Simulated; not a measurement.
**Question.** AlN (rock salt, space group No. 225) is relaxed with PBEsol in a plane-wave PAW code. What lattice parameters of the conventional cell result?

**Answer.** a = 4.045 Å.

**Question.** Is it a metal or does it have a gap at this level?

**Answer.** A gap of 4.55 eV, indirect.

Space group Fm-3m (rock salt). This is a known high-pressure phase of the composition, computed here at zero pressure and temperature. The PBEsol relaxation kept the symmetry of its start; phonons on a q-mesh show no instability. The volume moved by -16 % from the start of the relaxation.

Potentials: the earlier of the program's two PAW sets. The files were generated under PBE; for other functionals the program regenerates the frozen cores, and for LDA and PBEsol the local potential too.
